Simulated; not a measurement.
With the unnamed program at the PBE level (PAW), CaSi₂ in the trigonal phase (R-3m; Ca on 6c, Si on 6c, Si on 6c) relaxes to a = 3.877 Å, c = 30.383 Å. Against the elements it lies at -0.39 eV/atom, with no fitted shifts.

Electronic character: metallic (no gap).

The workflow started from a Materials Project entry (that database holds measured and hypothetical structures alike); the Crystallography Open Database copy checked does not list it. COD files the formula under space group No. 164, so this cell is another polymorph or a model. Whether it is the stable phase at ambient conditions was not checked. The PBE relaxation kept the symmetry of its start; its stability against distortions is not shown here. The references are the lowest solids computed at this level, not always the standard phases.

Potentials: the later of the program's two PAW sets.
